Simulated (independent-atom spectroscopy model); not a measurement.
Calculated thin-foil intensities (RBEB ionisation, xraylib yields and rates) for an ideal detector. Only a fixed set of main lines is modelled (Kα, Kβ; from Sc Lℓ, Lη, Lα, Lβ1-4,6,15, Lγ1-3; from Gd Mα and Mβ, which are rough), and Siegbahn partners within 80 eV are merged at their weighted mean. Lines under 0.5 % are left out. Conditions: 200 keV beam, spectrum up to 10 keV.

Task: Every element of the compound shows at least one peak. Which elements are present, and in what ratio?

```csv
energy (keV),relative intensity
2.503,3.7
2.660,1.1
2.838,100.0
2.905,1.8
2.990,37.1
3.062,8.6
3.087,0.69
3.112,0.55
3.172,8.1
3.286,48.7
3.329,3.1
3.487,19.1
3.553,1.5
3.559,4.9
3.714,5.4
3.922,2.1
4.160,0.95
```

In this model the signal per atom, relative to the largest, is 1.00 for the peak at 2.838, 0.974 for the peak at 3.286.

Result: InPd₂. Assignments: 2.503 Pd Lℓ, 2.660 Pd Lη, 2.838 Pd Lα1,2, 2.905 In Lℓ, 2.990 Pd Lβ1, 3.062 Pd Lβ3,4, 3.087 Pd Lβ6, 3.112 In Lη, 3.172 Pd Lβ2,15, 3.286 In Lα1,2, 3.329 Pd Lγ1, 3.487 In Lβ1, 3.553 Pd Lγ2,3, 3.559 In Lβ3,4, 3.714 In Lβ2,15, 3.922 In Lγ1, 4.160 In Lγ2,3. Intensity over signal per atom gives Pd 100.0/1.00 ≈ 100, In 48.7/0.974 ≈ 50, in the ratio 2 : 1.
